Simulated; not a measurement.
### Question
Each is relaxed and computed with PBE (plane waves, PAW). Which is the only metal?
(A) SiC, wurtzite
(B) SiO2, CdI2 type
(C) CoSi2, Fddd (Si on 16f, Co on 8a)
(D) Mg2Si, Pn-3m (Mg on 4c, Si on 2a)

### Answer
C, CoSi2, Fddd (Si on 16f, Co on 8a). CoSi2: metal; SiO2: gap 6.25 eV (indirect); SiC: gap 2.31 eV (indirect); Mg2Si: gap 0.31 eV (direct). Constructed cells (a structure type filled with these elements, in neither database checked): CoSi2, Fddd (Si on 16f, Co on 8a); SiO2, CdI2 type; Mg2Si, Pn-3m (Mg on 4c, Si on 2a). Not the usual ambient phase: CoSi2, Fddd (Si on 16f, Co on 8a); SiO2, CdI2 type; Mg2Si, Pn-3m (Mg on 4c, Si on 2a). Began spin-polarised and lost the moments: CoSi2, Fddd (Si on 16f, Co on 8a). Weakly bound layers, chains or molecules computed without a dispersion correction, so cells and soft constants are ill determined: SiO2, CdI2 type. All cells were relaxed under the symmetry of their starts (and spin orders); stability against distortions was not tested throughout.

Potentials: the later of the program's two PAW sets.
